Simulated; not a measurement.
According to the unnamed program at the PBE level (PAW), K2Se in the anti-fluorite structure (Fm-3m) relaxes to a = 7.746 Å. K has 4 nearest neighbours from 3.35 Å (tetrahedral); Se has 8 nearest neighbours from 3.35 Å (cubic). Its formation energy from the elements is -107 kJ/mol-atom, with no fitted shifts.

It is gapped at this level: 2.09 eV (indirect). The valence maximum lies at X and the conduction minimum at Γ. The electron mass is 0.32 mₑ (isotropic).

The bulk modulus is 15.9 GPa.

The workflow started from an entry of the Crystallography Open Database (COD). Its standing as an ambient phase is unchecked. The PBE relaxation kept the symmetry of its start; whether a distortion lowers the energy is not shown. The references are the lowest solids computed at this level, not always the standard phases. Scalar-relativistic: spin–orbit coupling is off unless named, which matters more the heavier the elements.

Potentials: the later of the program's two PAW sets.
